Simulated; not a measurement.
Relaxed-ion elastic tensor of In₂HgTe₄ in space group I-4 (No. 82; In on 2d, In on 2b, Hg on 2a, Te on 8g) in GPa (Voigt order), PBEsol (plane waves, PAW); density 6.49 g/cm³, 34.40 Å³ per atom.

```csv
,1,2,3,4,5,6
1,37.6,19.4,21.1,0.0,0.0,-0.1
2,19.4,37.6,21.1,0.0,0.0,0.1
3,21.1,21.1,39.2,0.0,0.0,0.0
4,0.0,0.0,0.0,20.0,0.0,0.0
5,0.0,0.0,0.0,0.0,20.0,0.0
6,-0.1,0.1,0.0,0.0,0.0,19.9
```

Is the crystal mechanically stable?

Yes: the smallest eigenvalue of C is 16.9 GPa.

Work out the Voigt, Reuss and Hill averages.

K_V = 26.4, K_R = 26.4, K_H = 26.4; G_V = 15.5, G_R = 13.2, G_H = 14.4 GPa.

Give Young's modulus, Poisson's ratio, Pugh's ratio and the universal anisotropy index.

E = 9KG/(3K + G) = 36.4 GPa; ν = 0.27; K/G = 1.84 (near the Pugh limit of 1.75, no verdict); A_U = 5G_V/G_R + K_V/K_R − 6 = 0.87.

Estimate the sound speeds and the Debye temperature.

v_l = √((K + 4G/3)/ρ) = 2650 m/s, v_t = √(G/ρ) = 1490 m/s, mean 1660 m/s; Θ = (h/k)(3n/4πV)^(1/3) v_m = 152 K.

Solve the Christoffel equation for the three sound speeds along x, y, z.

Eigenvalues of C_ijkl n_j n_l equal ρv² (piezoelectric stiffening left out). In km/s, slowest first: x 1.75, 1.76, 2.41; y 1.75, 1.76, 2.41; z 1.76, 1.76, 2.46.

How much does each axis shrink under pressure?

Linear compressibilities β_i = Σ_j S_ij (j = 1 to 3): x 13, y 13, z 11 per TPa.

The workflow started from a Materials Project entry (that database holds measured and hypothetical structures alike); the Crystallography Open Database files this formula in space group No. 82, but the cells were not matched. Its standing as an ambient phase is unchecked. The cell was relaxed with PBEsol under the symmetry of its start; whether a distortion lowers the energy is not shown. Scalar-relativistic: spin–orbit coupling is off unless named, which matters more the heavier the elements.

Potentials: the later of the program's two PAW sets.
